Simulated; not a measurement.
A geometry of BaS2 away from equilibrium: the start of the relaxation of a relaxed BaS2 cell squeezed uniformly to 88 % of its volume. All values below come from PBE (plane waves to 420 eV, PAW, scalar-relativistic). Γ-centred k-mesh 6×6×3 on the run's cell (coarser than for final values), Fermi–Dirac smearing 0.05 eV.

```xyz
6
Lattice="4.4646 -2.3031 0.0000 4.4646 2.3031 0.0000 -4.0933 0.0000 7.6940" Properties=species:S:1:pos:R:3:forces:R:3 pbc="T T T" free_energy=-15515.633 pressure_GPa=7.3
Ba     1.3946     1.6583     5.7705    0.0000   -0.0882    0.0000
Ba     3.4412    -1.6583     1.9235    0.0000    0.0882    0.0000
S      1.0678    -0.6629     3.6875    0.9552    0.4530   -0.2360
S      3.7680     0.6629     4.0065   -0.9552   -0.4530    0.2360
S      5.8146    -0.6629     0.1595   -0.9552    0.4530    0.2360
S     -0.9788     0.6629     7.5345    0.9552   -0.4530   -0.2360
```

Positions in Å, forces in eV/Å, free energy of the cell in eV (comparable only within this code, potentials and settings). Largest force: 1.08 eV/Å, on S3, S4, S5, S6 (atoms numbered as listed); the geometry lies 0.07 eV/atom above the end of its relaxation.

The relaxed cell holds bonded S–S pairs (2.13 Å). No spin polarisation in the result.

The run could not lose the symmetry of its start.
